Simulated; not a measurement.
An input:

Input:
```yaml
crystal:
  lattice:
    - [5.695000521, 0.0, 0.0]
    - [0.0, 5.695000521, 0.0]
    - [0.0, 0.0, 5.695000521]
  atoms:
    - { symbol: Mg, position: [0.0, 0.0, 0.0] }
    - { symbol: Mg, position: [0.5, 0.5, 0.5] }
    - { symbol: Mg, position: [0.25, 0.0, 0.5] }
    - { symbol: Mg, position: [0.75, 0.0, 0.5] }
    - { symbol: Mg, position: [0.5, 0.25, 0.0] }
    - { symbol: Mg, position: [0.5, 0.75, 0.0] }
    - { symbol: Mg, position: [0.0, 0.5, 0.25] }
    - { symbol: Mg, position: [0.0, 0.5, 0.75] }
kpoints:
  mp_grid: { grid: [7, 7, 7] }
  band_path:
    path:
      - [[0.0, 0.0, 0.0], [0.0, 0.5, 0.0], [0.5, 0.5, 0.0], [0.0, 0.0, 0.0], [0.5, 0.5, 0.5], [0.0, 0.5, 0.0]]  # Γ-X-M-Γ-R-X
      - [[0.5, 0.5, 0.5], [0.5, 0.5, 0.0]]  # R-M
    npoints: 18
hamiltonian:
  xc: r2scan
  pseudopotentials: { paw: { folder: ./paw }, kind: paw }
scf:
  n_extra_bands: 16
  convergence: { dr2_threshold: 0.0000000001 }
  occupations: { method: gaussian, width: 0.1 }
checkpoint: { write: metal.run }
output:
  forces: true
  stress: true
  eigenvalues: true
  cutoff_correction: 700 eV
  dos:
    e_range: [-15.0, 12.0]
    de: 0.05
    nscf_kmesh: { grid: [11, 11, 11] }
    projected: { site_lists: { cell: [Mg] } }
```

**Question.** How many symmetry operations and irreducible k-points will the run report?

**Answer.** 48 operations, 20 of 343 k-points.

**Question.** With a cutoff of 500 eV, how many plane waves at Γ?

**Answer.** 4697.

It took about 2.9 core-minutes (a rough figure) on shared server cores.

Space group Pm-3n (A15 (β-W type)). The start of the workflow was typed in or built on a structure type; neither database checked (COD, Materials Project) lists it. It is not the phase usual at ambient conditions (space group No. 194). The r²SCAN relaxation kept the symmetry of its start; whether a distortion lowers the energy is not shown.

Potentials: the earlier of the program's two PAW sets. The files were generated under PBE; for other functionals the program regenerates the frozen cores, and for LDA and PBEsol the local potential too.

The program is a plane-wave DFT code.
